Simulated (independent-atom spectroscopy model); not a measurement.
Model calculation of the angle-resolved photoelectron peak ratio of a uniform film on a substrate, with effective attenuation lengths from TPP-2M inelastic mean free paths (nominal band gaps) corrected for elastic scattering by the single-scattering albedo, Dirac-Hartree-Slater cross sections, magic-angle geometry in the dipole approximation. Angles are from the surface normal. Film Ta (15.33 g/cm³) on InP (4.81 g/cm³), photon energy 1486.7 eV, peaks Ta 4d5/2 (film) and In 3d5/2 (substrate).

Attenuation lengths: 1.55 nm for the film peak in the film, 1.33 nm for the substrate peak in the film and 1.98 nm in the substrate.

Q: The model is R = R∞·[1 − exp(−d/(L_f cos θ))]/exp(−d/(L_s cos θ)), with L_f and L_s the lengths of the film and substrate peaks in the film, and R∞ = 1.417 the ratio of the two bulk signals. How thick is the film?

| emission angle (°) | film/substrate ratio |
| --- | --- |
| 0 | 19.0 |
| 10 | 19.9 |
| 20 | 22.9 |
| 30 | 29.8 |
| 40 | 45.7 |
| 45 | 61.9 |
| 50 | 91.7 |
| 55 | 154 |

A: d = 3.6 nm. At normal emission 1 − exp(−d/L_f) = 0.902 and exp(−d/L_s) = 0.0673, which gives R ≈ 19.0.
